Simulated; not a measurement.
The relaxed structure here is a generated cell of BAs: the first start was made by placing the elements on the sites of a structure type, and the end was not matched to a known phase here, so it may be hypothetical. Known forms of BAs include space group No. 216.

A relaxed structure of BAs. The numbers are results of PBEsol (plane waves to 420 eV, PAW, scalar-relativistic), not measurements.

```cif
data_As2B2
_chemical_formula_sum 'B2 As2'
_space_group_name_H-M_alt 'P 1'
_space_group_IT_number 1
_cell_length_a 3.04665
_cell_length_b 3.04665
_cell_length_c 5.51653
_cell_angle_alpha 90.000
_cell_angle_beta 90.000
_cell_angle_gamma 90.000
loop_
_space_group_symop_operation_xyz
  'x, y, z'
loop_
_atom_site_label
_atom_site_type_symbol
_atom_site_fract_x
_atom_site_fract_y
_atom_site_fract_z
_atom_site_occupancy
B1 B 0.00000 0.00000 0.34539 1
B2 B 0.00000 0.00000 0.65461 1
As1 As 0.50000 0.50000 0.22397 1
As2 As 0.50000 0.50000 0.77603 1
```

Task: Find the space group and the Wyckoff positions (tolerance 0.01 Å).

Result: Space group P4/mmm (No. 123); a = 3.0467 Å, b = 3.0467 Å, c = 5.5165 Å, α = 90.00°, β = 90.00°, γ = 90.00°

```csv
atom,site,symmetry,x,y,z
B,2g,4mm,0.0000,0.0000,0.3454
As,2h,4mm,0.5000,0.5000,0.2240
```

Task: Give the shortest distances between elements (the closest pairs, up to four, under 3.6 Å).

Result: B–B 1.71 Å; As–B 2.26 Å; As–As 2.47 Å.

| Item | Result |
|---|---|
| Volume per atom | 12.80 Å³ |
| Band gap | no gap (metallic) |
| Density of states at the Fermi level | about 0.28 states/eV/atom (0.05 eV Fermi–Dirac broadening, 15×15×9 k-mesh) |

No spin polarisation in the result.

The run could not lose the symmetry of its start: the end is stationary, and may be a saddle point rather than a minimum.

It was reached from a disturbed copy of a P4/mmm (No. 123) cell, against which it lies -0.35 eV/atom.
